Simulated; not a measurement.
GaPt3N (anti-perovskite), relaxed with r²SCAN (plane waves, PAW): a = 4.171 Å, b = 4.171 Å, c = 4.171 Å, α = 90.00°, β = 90.00°, γ = 90.00°.

| Item | Result |
|---|---|
| ΔH_f (eV/atom) | 0.48 |
| B₀ by P(V) fit (GPa) | 199 |

Q: The same phase is relaxed and computed with PBEsol in the same code. What are the cell and these values now?

A: a = 4.146 Å, b = 4.146 Å, c = 4.146 Å, α = 90.00°, β = 90.00°, γ = 90.00°.

- ΔH_f (eV/atom) = 0.45
- B₀ by P(V) fit (GPa) = 209

Typed or built starts, not in the databases checked: GaPt3N, anti-perovskite. Unstable at this level: GaPt3N, anti-perovskite with PBEsol. All cells were relaxed under the symmetry of their starts (and spin orders); stability against distortions was not tested throughout. Named crystals with no word on spin ran without spin polarisation. Scalar-relativistic: spin–orbit coupling is off unless named, which matters more the heavier the elements.

Potentials: the earlier of the program's two PAW sets. The files were generated under PBE; for other functionals the program regenerates the frozen cores, and for LDA and PBEsol the local potential too.

The program is a plane-wave DFT code.

Formation energies count from the lowest solids of the elements computed at the same level, not from gases.
